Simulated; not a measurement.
A starting guess for Si₂W:

```xyz
6
Lattice="-3.3988 3.3988 2.7348 3.3988 -3.3988 2.7348 3.3988 3.3988 -2.7348" Properties=species:S:1:pos:R:3 pbc="T T T"
Si     1.0740     4.4728     0.0000
Si     1.0740     2.3247     2.7348
Si     2.3247     1.0740     0.0000
Si     2.3247    -1.0740     2.7348
W      0.0000     0.0000     1.3674
W      0.0000     0.0000     4.1021
```

Problem. What pressure and largest force component does the unnamed program at the PBE level (PAW) find here?

Solution. -26.1 GPa and 0.25 eV/Å.

Problem. Cell and atoms are relaxed under the start's symmetry. What changes?

Solution. The volume shrinks by 26.1 % and the energy changes by -681 meV/atom; space group I4/mcm. Structure at the end of this first relaxation, on a coarse k-mesh:
```xyz
6
Lattice="-3.0021 3.0021 2.5909 3.0021 -3.0021 2.5909 3.0021 3.0021 -2.5909" Properties=species:S:1:pos:R:3 pbc="T T T"
Si     0.8413     3.8434     0.0000
Si     0.8413     2.1608     2.5909
Si     2.1608     0.8413     0.0000
Si     2.1608    -0.8413     2.5909
W      0.0000     0.0000     1.2955
W      0.0000     0.0000     3.8864
```

A made-up cell: these elements were put on the sites of a structure type; neither database checked (COD, Materials Project) lists it. It is not the phase usual at ambient conditions (space group No. 139). The cell was relaxed with PBE under the symmetry of its start; whether a distortion lowers the energy is not shown. No spin polarisation was allowed. Scalar-relativistic: spin–orbit coupling is off unless named, which matters more the heavier the elements.

Potentials: the later of the program's two PAW sets.
